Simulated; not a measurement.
SiC in space group P6_3mc (No. 186; Pearson symbol hP16) at seven volumes, plane-wave PAW r²SCAN, shape and atoms relaxed at each. One row is withheld.

```
V (Å³/atom)  P (GPa)  gap on the k-mesh (eV)
-----------  -------  ----------------------
9.403          25.71                    2.11
9.713              ?                       ?
10.023          7.35                    2.13
10.333          0.00                    2.13
10.643         -6.35                    2.14
10.953        -11.83                    2.14
11.263        -16.56                    2.14
```

Task: Fit the shown pressures and predict the withheld one.

Result: P = (3/2)B₀(x^(7/2) − x^(5/2))[1 + (3/4)(B′ − 4)(x − 1)] with x = (V₀/V)^(2/3). Least squares on the six rows gives V₀ = 10.333 Å³/atom, B₀ = 227 GPa, B′ = 3.87. At V = 9.713, x = 1.0421 and P = 15.83 GPa. The run itself gave 15.86 GPa.

Task: Do the same for the gap.

Result: A parabola in y = ln(V/V₀) gives E_g = 2.13 + (0.2)y + (-1)y² eV, coefficients rounded; at y = -0.0619 the unrounded fit gives 2.12 eV. The run gave 2.12 eV.

The first step of the workflow began from a Materials Project structure, measured or hypothetical. It is an eight-layer (8H) polytype of SiC, with eight Si–C bilayers stacked along c in each cell. The r²SCAN relaxation kept the symmetry of its start; whether a distortion lowers the energy is not shown.

Potentials: the later of the program's two PAW sets.
